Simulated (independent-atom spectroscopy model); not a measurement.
**X-ray reflectivity of AlN / TiO₂ / Ir / GaAs / Si**

Model calculation of the specular X-ray reflectivity by Parratt recursion with Névot-Croce roughness and Henke factors; no beam divergence or background; θ is the grazing angle of incidence, not 2θ. Photon energy 10000 eV; layers from the top.

```csv
layer,density (g/cm³),thickness (nm),roughness of its top (nm)
AlN,2.92,8.49,0.69
TiO₂,4.13,44.6,0.6
Ir,19.41,5.83,0.92
GaAs,4.82,4.57,0.91
Si,2.33,substrate,0.66
```

```tsv
θ (°)	log₁₀ R
0.06	0.00
0.07	0.00
0.08	0.00
0.09	0.00
0.1	-0.01
0.11	-0.01
0.12	-0.01
0.13	-0.01
0.14	-0.01
0.15	-0.01
0.16	-0.01
0.17	-0.01
0.18	-0.02
0.19	-0.02
0.2	-0.03
0.21	-0.04
0.22	-0.07
0.23	-0.18
0.24	-1.31
0.25	-0.46
0.26	-0.67
0.27	-0.65
0.28	-0.44
0.29	-0.48
0.3	-0.50
0.31	-0.41
0.32	-0.39
0.33	-0.46
0.34	-0.49
0.35	-0.41
0.36	-0.38
0.37	-0.43
0.38	-0.54
0.39	-0.57
0.4	-0.49
0.41	-0.46
0.42	-0.52
0.43	-0.65
0.44	-0.75
0.45	-0.72
```

The reflectivity stays below one half from 0.24° on. Away from its ends the grid shows 6 minima deeper than 0.02 in log₁₀ R, and log₁₀ R is -0.7 at 0.45°.
